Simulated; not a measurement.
**Pressure gauges and gaskets: equation-of-state parameters at work**

Screening note. Bulk modulus and its pressure derivative give the pressure that a small compression needs; a soft, simple solid makes a sensitive pressure gauge, a stiff one a good anvil or seat.

Si serves as the reference. Hydrostatic compression by 5 % of the volume (V₀/V = 1.0526), no change of phase.

Computed with a plane-wave PAW program. B₀, B₀′: r²SCAN, Birch–Murnaghan fit of energy against volume; volume per atom: r²SCAN, relaxed cell.

Working rules: linear estimate = B₀ × compression; P = (B₀/B₀′)[(V₀/V)^B₀′ − 1]; modulus under load = B₀ + B₀′P; relative pressure = P/P_ref.

```tsv
crystal	B₀ (GPa)	B₀′	V (Å³/atom)	linear estimate (GPa)	Murnaghan pressure (GPa)	modulus there (GPa)	pressure (relative)
Hf5Ge3 (P6₃/mcm, hP16)	141	4.1	18.95	7.1	8.044	174	1.45
CaIrO3 (Cmcm, oS20)	177	4.6	11.26	8.9	10.23	224	1.85
Si (diamond type), reference	96.8	4.2	20.17	4.8	5.537	120	1.00
LaTl3 (Cu3Au type)	50.2	5.0	28.75	2.5	2.933	64.9	0.53
```

Runs started from generated or typed cells of the structure named: Si. Whether these are the forms stable at ambient conditions was not checked: CaIrO3 (Cmcm, oS20); LaTl3 (Cu3Au type). No claim is made that these are known or stable phases: Hf5Ge3 (P6₃/mcm, hP16). Spin–orbit coupling is left out unless named. CaIrO3 is an antiferromagnetic insulator in which spin–orbit coupling matters; it was run here without starting moments or a Hubbard term, so its row may not describe the true ground state.

For CaIrO3 (Cmcm, oS20), step by step:

linear estimate: 177 × 5/100 = 8.9 GPa; P = (177/4.6) × (1.0526^4.6 − 1) = 10.23 GPa; modulus there: 177 + 4.6 × 10.23 = 224 GPa; relative pressure: 10.23/5.537 = 1.85.

Ranking by relative pressure, highest first: CaIrO3 (Cmcm, oS20) (1.85 ± 0.094), Hf5Ge3 (P6₃/mcm, hP16) (1.45 ± 0.074), Si (1.00 ± 0.051), LaTl3 (Cu3Au type) (0.53 ± 0.027). The ± follows from allowances picked for this note (B₀ 5 %, B₀′ 0.4), carried to first order and added in quadrature, each row's own inputs moving alone; ≈ joins neighbours closer than their two ± added in quadrature.

B₀′ is the least certain number of such a fit, often by half a unit. Where several phases of a formula are at hand, those over 0.1 eV/atom above the lowest were not drawn (by r²SCAN where it compared them, else by the largest value; a layered or molecular lowest phase counts only with a dispersion term); other phases could lie lower still. The rows are a sample and no shortlist: familiar crystals first, some related and some not, whatever their agreement with measurement; tables with many equal figures were not kept. Limits of the draw: no layered crystals, B₀′ of 2 to 8; no unfamiliar magnets, and cubic perovskites only if shown or known to be stable. As a rule kept out of such tables: 4f compounds, most open-shell compounds run without a Hubbard term (CaIrO3 is an exception here), cells found unstable in the tests at hand, cells close to a higher symmetry, and runs set to a pressure or over 12 % in volume from the crystal's fullest run.
